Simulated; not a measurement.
CsPbI₃ (cubic perovskite), relaxed and computed with several functionals (plane waves, PAW). Much of their spread follows the volume that each gives.

| functional | V (Å³/atom) | highest Γ mode, no LO–TO term (cm⁻¹) |
|---|---|---|
| PBE | 52.19 | ? |
| PBEsol | 48.55 | 88 |
| r²SCAN | 50.79 | 74 |
| LDA | 46.11 | 103 |

Q: Fit a straight line to ln ω against ln V and predict the withheld value.

A: Least squares on the 3 shown rows: ln ω = -3.41 × ln V + (17.704), with a scatter of 1 %. For PBE this gives 68. The run itself gave 68, within the scatter.

Not the usual ambient phase: CsPbI3, cubic perovskite. All cells were relaxed under the symmetry of their starts (and spin orders); stability against distortions was not tested throughout. Scalar-relativistic: spin–orbit coupling is off unless named, which matters more the heavier the elements.

Potentials: the later of the program's two PAW sets.

The program is a plane-wave DFT code.
